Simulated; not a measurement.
Input and command of a calculation (plane waves; scalar-relativistic PAW potentials unless the input names others):

```yaml
crystal:
  lattice:
    - [3.5377812554, -3.5377812554, 0.0]
    - [3.5377812554, 3.5377812554, 0.0]
    - [0.0, 0.0, 9.0256136963]
  atoms:
    - { symbol: Hg, position: [0.0, 0.0, 0.0] }
    - { symbol: Hg, position: [0.5, 0.5, 0.0] }
    - { symbol: Pb, position: [0.0, 0.5, 0.2337986341] }
    - { symbol: Pb, position: [0.5, 0.0, 0.2337986341] }
    - { symbol: Pb, position: [0.0, 0.5, 0.7662013659] }
    - { symbol: Pb, position: [0.5, 0.0, 0.7662013659] }
    - { symbol: Pb, position: [0.5, 0.5, 0.5] }
    - { symbol: Pb, position: [0.0, 0.0, 0.5] }
basis:
  ecutwfc: 420
kpoints:
  mp_grid: { grid: [8, 8, 4] }
hamiltonian:
  xc: pbesol
  hubbard: { sites: [{ species: Hg, l: p, u_eff: 20.0 }] }
scf:
  occupations: { method: gaussian, width: 0.1 }
  max_iter: 80
output:
  forces: true
  eigenvalues: true
  stress: true
```

```bash
dft run input.yaml --threads 1 --pin off --max-ram 2560MiB --backend cpu --events-out ev --progress --plain --runs-dir out
```

Abridged log:
```
Basis set: ecut = 420 eV, 4427 PW (Γ), exchange–correlation on 72×72×128 points (8 copies of the dense FFT grid, shifted against one another)
Bands: 75, of which v1, the nominal top of the filled ones, is band 62 counted from 1 (61 counted from 0)
Symmetry: 32 space group operations
k-points: 45 of 256
SCF iter   1: F=—  HF=-97850.650401 eV  |F-HF|=—  |Δ(HF+E_count)|=         —  Δρ=2.07e-2  dr2=2.30e0  ethr=1.85e-3  ⟨swp⟩=2.0  Hψ=19437  notcnv=0
SCF iter   2: F=—  HF=-97850.750988 eV  |F-HF|=—  |Δ(HF+E_count)|=   1.01e-1  Δρ=1.15e-2  dr2=1.29e0  ethr=1.85e-3  ⟨swp⟩=2.6  Hψ=4168  notcnv=0
SCF iter   3: F=—  HF=-97850.766502 eV  |F-HF|=—  |Δ(HF+E_count)|=   1.55e-2  Δρ=3.72e-3  dr2=2.60e-1  ethr=1.04e-3  ⟨swp⟩=3.5  Hψ=5313  notcnv=0  defer=58
SCF iter   4: F=—  HF=-97850.730908 eV  |F-HF|=—  |Δ(HF+E_count)|=   3.56e-2  Δρ=1.28e-3  dr2=3.46e-2  ethr=2.09e-4  ⟨swp⟩=2.0  Hψ=3900  notcnv=0  defer=73
SCF iter   5: F=—  HF=-97850.724192 eV  |F-HF|=—  |Δ(HF+E_count)|=   6.72e-3  Δρ=5.77e-4  dr2=1.53e-3  ethr=2.79e-5  ⟨swp⟩=2.0  Hψ=3694  notcnv=0  defer=74
SCF iter   6: F=—  HF=-97850.723869 eV  |F-HF|=—  |Δ(HF+E_count)|=   3.22e-4  Δρ=1.32e-4  dr2=5.53e-5  ethr=1.24e-6  ⟨swp⟩=2.0  Hψ=4206  notcnv=0  defer=74
SCF iter   7: F=—  HF=-97850.724027 eV  |F-HF|=—  |Δ(HF+E_count)|=   1.58e-4  Δρ=4.11e-5  dr2=4.47e-6  ethr=4.46e-8  ⟨swp⟩=2.3  Hψ=5580  notcnv=0  defer=74
SCF iter   8: F=—  HF=-97850.724027 eV  |F-HF|=—  |Δ(HF+E_count)|=   1.74e-8  Δρ=9.99e-6  dr2=4.54e-7  ethr=3.61e-9  ⟨swp⟩=2.0  Hψ=5860  notcnv=0  defer=74
SCF iter   9: F=-97850.724027 eV  HF=-97850.724027 eV  |F-HF|=1.02e-9  |Δ(HF+E_count)|=   1.73e-8  Δρ=3.04e-6  dr2=3.01e-8  ethr=8.06e-11  ⟨swp⟩=13.2  Hψ=18226  notcnv=0
SCF 1 converged in 9 iterations: F = -97850.724027 eV  dr2 = 3.01e-8
SCF converged after 9 iterations
Free energy (F): -97850.724027 eV
Harris-Foulkes:  -97850.724027 eV  (|F-HF|=1.02e-9)
Internal energy: -97850.699715 eV  (E = F + TS)
E sigma→0 (E₀):  -97850.711871 eV
Entropy (-TS):   -0.024312 eV (-3.039 meV/atom)
Fermi energy:    12.572155 eV
--- Forces (eV/Å), atoms counted from 1 ---
  atom   1  Hg     0.00000000     0.00000000     0.00000000
  atom   2  Hg     0.00000000     0.00000000     0.00000000
  atom   3  Pb     0.00000000     0.00000000     2.06818426
  atom   4  Pb     0.00000000     0.00000000     2.06818426
  atom   5  Pb     0.00000000     0.00000000    -2.06818426
  atom   6  Pb     0.00000000     0.00000000    -2.06818426
  atom   7  Pb     0.00000000     0.00000000     0.00000000
  atom   8  Pb     0.00000000     0.00000000     0.00000000
--- Stress (GPa, compression-positive) ---
        8.480004       0.000000       0.000000
        0.000000       8.480004       0.000000
        0.000000       0.000000       9.560956
  P = ⅓ Tr σ = 8.8403 GPa (88.403 kbar)
Occupation matrices written to <dir>
```

Task: What is wrong with this input?

Result: The fault is an enormous or negative U (hamiltonian.hubbard: not typed → {"sites": [{"species": "Hg", "l": "p", "u_eff": 20.0}]}, the first being the value of the sound run). Setting it back cures it. The run converged all the same, with an energy at zero smearing 1.9 eV/atom above the reference's (the Hamiltonian itself differs), pressure 8.84 GPa, largest force 2.068 eV/Å, no gap on the mesh, so convergence alone doesn't show that an input is right. A reference run on usual settings, whose relaxation ended at this geometry, converged, and the end of its own relaxation has pressure -0.05 GPa, largest force 0.001 eV/Å, no gap on the mesh.

It took 90 s on 1 thread of Arm Neoverse N1, with other jobs on the host, peak memory 1.2 GiB.